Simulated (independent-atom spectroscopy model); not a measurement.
X-ray reflectivity of NbN / MgO

Model calculation of the specular X-ray reflectivity by Parratt recursion with Névot-Croce roughness and Henke factors; no beam divergence or background; θ is the grazing angle of incidence, not 2θ. Photon energy 6930.3 eV; layers from the top.

| layer | density (g/cm³) | thickness (nm) | roughness of its top (nm) |
| --- | --- | --- | --- |
| NbN | 7.32 | 13.1 | 0.82 |
| MgO | 3.58 | substrate | 0.95 |

| θ (°) | log₁₀ R |
| --- | --- |
| 0.1 | -0.01 |
| 0.15 | -0.02 |
| 0.2 | -0.03 |
| 0.25 | -0.04 |
| 0.3 | -0.06 |
| 0.35 | -0.11 |
| 0.4 | -0.20 |
| 0.45 | -0.39 |
| 0.5 | -0.80 |
| 0.55 | -1.52 |
| 0.6 | -2.01 |
| 0.65 | -1.78 |
| 0.7 | -1.75 |
| 0.75 | -1.91 |
| 0.8 | -2.23 |
| 0.85 | -2.71 |
| 0.9 | -3.11 |
| 0.95 | -2.98 |
| 1 | -2.84 |
| 1.05 | -2.84 |
| 1.1 | -2.99 |
| 1.15 | -3.26 |
| 1.2 | -3.66 |
| 1.25 | -4.00 |
| 1.3 | -3.97 |
| 1.35 | -3.83 |
| 1.4 | -3.81 |
| 1.45 | -3.91 |
| 1.5 | -4.12 |
| 1.55 | -4.43 |
| 1.6 | -4.78 |
| 1.65 | -4.91 |
| 1.7 | -4.83 |
| 1.75 | -4.79 |
| 1.8 | -4.84 |
| 1.85 | -4.99 |
| 1.9 | -5.23 |
| 1.95 | -5.53 |
| 2 | -5.78 |
| 2.05 | -5.84 |
| 2.1 | -5.81 |
| 2.15 | -5.83 |
| 2.2 | -5.93 |
| 2.25 | -6.12 |
| 2.3 | -6.37 |
| 2.35 | -6.63 |
| 2.4 | -6.81 |
| 2.45 | -6.87 |
| 2.5 | -6.90 |
| 2.55 | -6.98 |

The reflectivity stays below one half from 0.45° on. Away from its ends the grid shows 5 minima deeper than 0.02 in log₁₀ R, and log₁₀ R is -7.0 at 2.55°.
